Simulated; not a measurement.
# Relaxing Ta$_{2}$Te$_{5}$

The calculation used DFT r2SCAN, scalar-relativistic, plane waves, PAW. Settings: 500 eV cutoff, 8×8×6 k-mesh, Gaussian smearing of 0.02 eV, no spin polarisation.

What was changed in Nb2O5: Nb → Ta, O → Te on all its sites, cell and atoms relaxed.

Spin–orbit coupling is left out, which can shift energies with elements as heavy as these.

Command:

```bash
dft run input.yaml --threads 2 --pin off --max-ram 5120MiB --backend cpu --events-out ev --progress --plain --runs-dir out
```

Input:

```yaml
crystal:
  lattice:
    - [8.3777491938, -2.5723234183, 0.0458922334]
    - [8.3777491938, 2.5723234183, 0.0458922334]
    - [-0.0493960571, 0.0, 6.8005206152]
  atoms:
    - { symbol: Ta, position: [0.8486747623, 0.8486747623, 0.8849821766] }
    - { symbol: Ta, position: [0.1513252377, 0.1513252377, 0.1150178234] }
    - { symbol: Te, position: [0.848710442, 0.848710442, 0.5200271605] }
    - { symbol: Te, position: [0.151289558, 0.151289558, 0.4799728395] }
    - { symbol: Te, position: [0.0, 0.0, 0.0] }
    - { symbol: Te, position: [0.6813832756, 0.6813832756, -0.0277522092] }
    - { symbol: Te, position: [0.3186167244, 0.3186167244, 1.0277522092] }
basis:
  ecutwfc: 500
kpoints:
  mp_grid: { grid: [8, 8, 6] }
hamiltonian:
  xc: r2scan
scf:
  occupations: { method: gaussian, width: 0.02 }
output:
  forces: true
  stress: true
  eigenvalues: true
relax:
  adjacent_minimum: "off"
  f_tol: 0.01
  max_steps: 60
  cell: { stress_tol: 0.1 }
```

F is the free energy. Steps run on the plane waves of an earlier cell, but the last one, and at times one on the way, on a freshly chosen basis, so a repeated geometry can differ a little in energy.

Steps:

| step | F − F(1) (eV) | largest force component (eV/Å) | V (Å³/atom) | P (GPa) |
| --- | --- | --- | --- | --- |
| 1 | 0.0000 | 0.020 | 41.874 | -0.07 |
| 2 | -0.0042 | 0.058 | 42.036 | 0.23 |
| 3 | -0.0067 | 0.026 | 42.265 | 0.09 |
| 4 | -0.0072 | 0.015 | 42.599 | -0.03 |
| 5 | -0.0073 | 0.003 | 42.558 | 0.00 |
| 6 | -0.0079 | 0.003 | 42.558 | 0.00 |

Relaxed structure:

```yaml
crystal:
  lattice:
    - [8.36408, -2.55259, 0.03546]
    - [8.36408, 2.55259, 0.03546]
    - [-0.05875, 0.00000, 6.97645]
  atoms:
    - { symbol: Ta, position: [0.84865, 0.84865, 0.88628] }
    - { symbol: Ta, position: [0.15135, 0.15135, 0.11372] }
    - { symbol: Te, position: [0.84892, 0.84892, 0.53036] }
    - { symbol: Te, position: [0.15108, 0.15108, 0.46964] }
    - { symbol: Te, position: [0.00000, 0.00000, 0.00000] }
    - { symbol: Te, position: [0.68115, 0.68115, 0.96977] }
    - { symbol: Te, position: [0.31885, 0.31885, 0.03023] }
```

It takes space group C2/m (No. 12, monoclinic). Conventional cell: a = 16.728 Å, b = 5.105 Å, c = 6.977 Å, α = 90.00°, β = 90.24°, γ = 90.00°. Ta (site symmetry m) is surrounded by 5 Te at 2.48 to 2.86 Å. Te (site symmetry m) is surrounded by 1 Ta at 2.48 Å. Te (site symmetry 2/m) is surrounded by 2 Ta at 2.65 Å. Te (site symmetry m) is surrounded by 3 Ta at 2.79 to 2.86 Å.

The run converged. It took 15 min on 2 threads of Arm Neoverse V1, with other jobs on the host, peak memory 2.6 GiB.